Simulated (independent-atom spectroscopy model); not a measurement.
X-ray reflectivity of Bi₂Se₃ / AlAs / W / SrTiO₃

Simulated: specular X-ray reflectivity by Parratt recursion with Névot-Croce roughness and Henke factors; no beam divergence or background; θ is the grazing angle of incidence, not 2θ. Photon energy 6930.3 eV; layers from the top.

```
 layer  density (g/cm³)  thickness (nm)  roughness of its top (nm)
Bi₂Se₃             5.91            19.4                       0.13
  AlAs             3.69            30.2                       0.85
     W            17.33            17.8                       0.89
SrTiO₃             5.12       substrate                       0.97
```

(θ (°), log₁₀ R): (0.070, -0.02), (0.090, -0.02), (0.110, -0.03), (0.130, -0.04), (0.150, -0.04), (0.170, -0.05), (0.190, -0.06), (0.210, -0.07), (0.230, -0.08), (0.250, -0.09), (0.270, -0.10), (0.290, -0.12), (0.310, -0.16), (0.330, -0.23), (0.350, -0.24), (0.370, -0.45), (0.390, -0.59), (0.410, -0.42), (0.430, -1.07), (0.450, -0.97), (0.470, -0.51), (0.490, -0.75), (0.510, -0.99), (0.530, -0.51), (0.550, -0.51), (0.570, -0.83), (0.590, -0.96), (0.610, -0.71), (0.630, -0.85), (0.650, -1.45), (0.670, -1.70), (0.690, -1.35), (0.710, -1.20), (0.730, -1.46), (0.750, -2.04), (0.770, -1.57), (0.790, -1.48), (0.810, -1.83), (0.830, -2.65), (0.850, -4.25), (0.870, -2.40), (0.890, -1.91), (0.910, -1.94), (0.930, -2.51), (0.950, -2.39), (0.970, -1.96), (0.990, -2.03), (1.010, -2.61), (1.030, -4.29), (1.050, -3.14), (1.070, -2.84), (1.090, -2.57), (1.110, -2.60), (1.130, -3.24), (1.150, -3.09), (1.170, -2.48), (1.190, -2.47), (1.210, -2.99), (1.230, -4.54), (1.250, -3.01)

The reflectivity stays below one half from 0.37° on. Away from its ends the grid shows 11 minima deeper than 0.02 in log₁₀ R, and log₁₀ R is -3.0 at 1.25°. Above the critical angle this step would barely resolve the fastest fringes.
